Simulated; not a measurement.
An input:

Input:
```yaml
crystal:
  lattice:
    - [2.266056422, 1.3083082852, 3.8893452869]
    - [-2.266056422, 1.3083082852, 3.8893452869]
    - [0.0, -2.6166165705, 3.8893452869]
  atoms:
    - { symbol: Bi, position: [0.2369496049, 0.2369496049, 0.2369496049] }
    - { symbol: Bi, position: [0.7630503951, 0.7630503951, 0.7630503951] }
kpoints:
  mp_grid: { grid: [11, 11, 11] }
basis: { xc_grid: 2 }
hamiltonian:
  xc: pbe
  dispersion: d3bj
  pseudopotentials: { kind: paw }
scf:
  occupations: { method: gaussian, width: 0.1 }
relax:
  f_tol: 0.01
  max_steps: 60
  cell: { stress_tol: 0.008 }
output: { eigenvalues: true }
```

Problem. How many symmetry operations and irreducible k-points will the run report?

Solution. 12 operations, 146 of 1331 k-points.

Problem. With a cutoff of 420 eV, how many plane waves at Γ?

Solution. 1333.

It took around 50 core-seconds (rough) on shared server cores.

Space group R-3m (A7 (α-As type)). The cell was relaxed with PBE+D3(BJ) under the symmetry of its start. The pairwise dispersion correction was not fitted to metals. Scalar-relativistic: spin–orbit coupling is off unless named, which matters more the heavier the elements.

Potentials: the later of the program's two PAW sets.

The program is a plane-wave DFT code.
